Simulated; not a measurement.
Computed properties of ZnGaNO

ZnGaNO:
```xyz
8
Lattice="3.2289 0.0000 0.0000 0.0000 5.5315 0.0000 0.0000 0.0000 5.2267" Properties=species:S:1:pos:R:3 pbc="T T T"
Zn     1.6144     0.9722     2.5641
Zn     1.6144     4.5594     5.1774
Ga     0.0000     1.9248     0.0358
Ga     0.0000     3.6067     2.6492
N      0.0000     1.8565     1.9238
N      0.0000     3.6750     4.5372
O      1.6144     0.9929     4.6441
O      1.6144     4.5386     2.0307
```

Space group Pmc2_1 (No. 26); conventional cell a = 3.2289 Å, b = 5.5315 Å, c = 5.2267 Å, α = β = γ = 90.00°.

Method: PBEsol in a plane-wave PAW code. Geometry: relaxed at this level of theory. Other levels are named where they apply.

Cell and energy:

- Volume per atom: 11.67 Å³
- Density: 5.87 g/cm³
- Formation energy from the elements (no fitted shifts): -0.95 eV/atom

Electronic structure:

- Band gap = 0.39 eV (indirect)
- Valence-band maximum = on the Y–Γ line, 52 % of the way from Y (k = 0.000, 0.240, 0.000 in fractions of the reciprocal vectors)
- Conduction-band minimum = at Γ
- Smallest direct gap on the standard path = 0.43 eV
- Electron effective mass = 0.11, 0.14, 0.14 mₑ (principal values)
- HSE06 gap on the PBEsol cell = 1.82 eV
- Gap with spin–orbit coupling = 0.39 eV

Mechanics:

- Bulk modulus (Birch–Murnaghan fit): 154 GPa
- Pressure derivative B′: 4.6
- Elastic constants (relaxed ions, GPa): C11 = 255, C22 = 243, C33 = 279, C12 = 123, C13 = 98.5, C23 = 87.1, C44 = 45.3, C55 = 56.6, C66 = 64.0
- Mechanical stability: stable (all eigenvalues of C positive)
- Hill bulk and shear moduli: 155 and 62.7 GPa
- Young's modulus: 166 GPa
- Poisson's ratio: 0.32
- Debye temperature from the elastic constants: 480 K
- Piezoelectric stress constants (proper, relaxed ions, C/m²): e15 = -0.35, e24 = -0.27, e31 = -0.64, e32 = -0.59, e33 = 0.67

Dielectric response:

- Electronic dielectric constant ε∞ (DFPT): 6.12 (xx), 5.66 (yy), 5.87 (zz)
- Static dielectric constant ε0 (ions relaxed, cell fixed): 11.6 (xx), 10.7 (yy), 12.1 (zz)
- Born charges (a third of the trace): Zn +2.07, Ga +2.69, N -2.30, O -2.46 e

Phonons:

Highest zone-centre frequency (without LO–TO term): 693 cm⁻¹
Zone-centre stability: no imaginary mode at Γ
Dynamical stability on the path: stable (no imaginary branch)
Zero-point energy: 65.8 meV/atom
Vibrational entropy at 300 K: 20.1 J/(K·mol of atoms)

The first step of the workflow began from a Materials Project structure, measured or hypothetical; the Crystallography Open Database copy checked does not list it. Whether it is the stable phase at ambient conditions was not checked. Symmetry was held in the PBEsol relaxation. Signs of piezoelectric constants follow the polarity of the cell as given. The references are the lowest solids computed at this level, not always the standard phases (solids in place of the gases). Spin–orbit coupling is left out wherever it is not named.

Potentials: the later of the program's two PAW sets.
